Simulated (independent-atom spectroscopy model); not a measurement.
Calculated thin-foil intensities (RBEB ionisation, xraylib yields and rates) for an ideal detector. Only a fixed set of main lines is modelled (Kα, Kβ; from Sc Lℓ, Lη, Lα, Lβ1-4,6,15, Lγ1-3; from Gd Mα and Mβ, which are rough), and Siegbahn partners within 80 eV are merged at their weighted mean. Lines under 0.5 % are left out. Conditions: 80 keV beam, spectrum up to 40 keV.

Task: Every element of the compound shows at least one peak. Which elements are present, and in what ratio?

```
energy (keV)  relative intensity
       1.291                43.9
       1.328                16.6
       1.487                53.7
       1.554                0.71
       2.050               100.0
       2.127                46.5
       5.743                 2.3
       6.491                53.7
       6.534                0.63
       7.204                 4.4
       7.248                23.3
       7.370                 6.2
       7.374                0.53
       7.636                 9.1
       8.266                 2.6
       8.426                 4.1
       8.737                 2.6
       9.362                 5.3
       9.443                46.4
      10.840                0.62
      10.854                 2.3
      11.071                18.4
      11.235                 2.8
      11.248                 9.5
      12.942                 3.6
      13.273                0.59
      13.361                0.74
```

In this model the signal per atom, relative to the largest, is 0.537 for the peak at 6.491, 0.537 for the peak at 1.487, 1.00 for the peak at 2.050.

Result: DyAlPt. Assignments: 1.291 Dy Mα1,2, 1.328 Dy Mβ, 1.487 Al Kα1,2, 1.554 Al Kβ1,3, 2.050 Pt Mα1,2, 2.127 Pt Mβ, 5.743 Dy Lℓ, 6.491 Dy Lα1,2, 6.534 Dy Lη, 7.204 Dy Lβ4, 7.248 Dy Lβ1, 7.370 Dy Lβ3, 7.374 Dy Lβ6, 7.636 Dy Lβ2,15, 8.266 Pt Lℓ, 8.426 Dy Lγ1, 8.737 Dy Lγ2,3, 9.362 Pt Lα2, 9.443 Pt Lα1, 10.840 Pt Lβ6, 10.854 Pt Lβ4, 11.071 Pt Lβ1, 11.235 Pt Lβ3, 11.248 Pt Lβ2,15, 12.942 Pt Lγ1, 13.273 Pt Lγ2, 13.361 Pt Lγ3. Intensity over signal per atom gives Dy 53.7/0.537 ≈ 100, Al 53.7/0.537 ≈ 100, Pt 100.0/1.00 ≈ 100, in the ratio 1 : 1 : 1.
